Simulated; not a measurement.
Putting Li into HfS3

Level of theory: DFT PBE+D3(BJ), scalar-relativistic, plane waves, PAW.

Plane waves to 420 eV, a k mesh through Γ of 6×6×4 on the computed 8-atom cell and Gaussian smearing (0.02 eV); no spin polarisation for the host; each changed cell takes a mesh and smearing chosen by its own gap and starts from the host's moments or customary ones, or runs without spin. Cells and atoms are relaxed to the nearest stationary point that keeps the symmetry of their start (forces under 0.02 to 0.04 eV/Å, stress under 0.1 to 0.2 GPa); energies are at zero smearing, without zero-point or thermal terms.

Relaxed host (gap on the mesh 1.03 eV):

```
Hf S
1.0
     5.05313    0.00000    0.02651
     0.00000    3.58131    0.00000
    -1.13995    0.00000    8.82396
Hf S
2 6
Direct
  0.28391 0.75000 0.65644
  0.71609 0.25000 0.34356
  0.88202 0.75000 0.16624
  0.11798 0.25000 0.83376
  0.23787 0.25000 0.44551
  0.76213 0.75000 0.55449
  0.53191 0.25000 0.82998
  0.46809 0.75000 0.17002
```

Cases: (1) 2 Li in a 1×1×1 repeat of the cell, at (0.167 0.250 0.100), (0.833 0.750 0.900) in fractions of that repeat, 2.35 Å from the nearest atom of the relaxed host.

Problem. Give the energy per Li taken from Li metal (negative: uptake is favourable), the mean voltage, the swelling and the final surroundings.

Solution.
```tsv
case	formula	energy per Li (eV)	mean voltage (V)	ΔV (%)	principal strains (%)	nearest host atoms of the first Li	gap (eV)
1	LiHfS3	-1.84	1.84	+4.2	+9.3 -1.0 -3.6	6 (S) from 2.47 Å	0
```

Each ion keeps what symmetry its start has, so a lower place off a symmetric site can be missed, above all for H.

Voltages count 1 electron per Li and hold for the ions inside the host, not for its break-up into other phases.

Relaxed structure of case 1:

```
Hf S Li
1.0
     5.21427    0.00000    0.35113
     0.00000    3.54465    0.00000
    -0.60368    0.00000    8.97005
Hf S Li
2 6 2
Direct
  0.25001 0.75000 0.65857
  0.74999 0.25000 0.34143
  0.99806 0.75000 0.18315
  0.00194 0.25000 0.81685
  0.25000 0.25000 0.45297
  0.75000 0.75000 0.54703
  0.49808 0.25000 0.81685
  0.50192 0.75000 0.18315
  0.25001 0.25000 0.05080
  0.74999 0.75000 0.94920
```

Spin-orbit coupling is left out.

Cost: 2 runs of about 8.3 core-minutes in all, on Arm Neoverse V1 (shared hosts).